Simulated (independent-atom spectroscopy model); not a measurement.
Simulated ion backscattering from a thin film (Rutherford cross sections with L'Ecuyer screening, mean atomic weights, no energy loss or resonances); ideal resolution, and atoms about as light as the ion give no peak. Conditions: 1 MeV ⁴He ions, scattering angle 165°.

Question: Which composition gives this spectrum?

```tsv
energy (keV)	relative intensity
520	17.2
780	26.1
893	100.0
```

In this model the signal per atom, relative to the largest, is 0.0429 for the peak at 520, 0.261 for the peak at 780, 1.00 for the peak at 893.

A. La₂MgCu₂
B. LaMg₄Cu
C. LaMgCu₂
D. LaMg₂Cu₉

Answer: B. Assignments: 520 Mg, 780 Cu, 893 La. Intensity over signal per atom gives Mg 17.2/0.0429 ≈ 400, Cu 26.1/0.261 ≈ 100, La 100.0/1.00 ≈ 100, in the ratio 4 : 1 : 1.
